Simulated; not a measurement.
Input:

MoSeS:
```
MoSeS
1.0
    3.18972     0.00000     0.00000
   -1.59486     2.76238     0.00000
    0.00000     0.00000    12.56677
Mo Se S
2 2 2
Direct
  0.00000   0.00000   0.26506
  0.00000   0.00000   0.73494
  0.66667   0.33333   0.86937
  0.33333   0.66667   0.13063
  0.33333   0.66667   0.38570
  0.66667   0.33333   0.61430
```

This is the LDA-relaxed structure.

### Question
All from plane-wave PAW LDA, unless another level is named. Estimate the electronic dielectric constant ε∞ (DFPT).

### Answer
16.3 (xx = yy), 7.64 (zz).

### Question
What about the static dielectric constant ε0 (ions relaxed, cell fixed)?

### Answer
16.7 (xx = yy), 7.70 (zz).

### Question
Predict the Born charges (a third of the trace).

### Answer
Mo -1.26, Se +0.80, S +0.46 e.

Space group P-3m1. The workflow started from a Materials Project entry (that database holds measured and hypothetical structures alike); the Crystallography Open Database copy checked does not list it. Whether it is the stable phase at ambient conditions was not checked. Symmetry was held in the LDA relaxation; of distortions, only those at the zone centre were tested. No spin polarisation was allowed. A crystal of weakly bound layers computed without a dispersion correction: the cell and the soft elastic constants depend strongly on that. Spin–orbit coupling is left out wherever it is not named.

Potentials: the later of the program's two PAW sets.
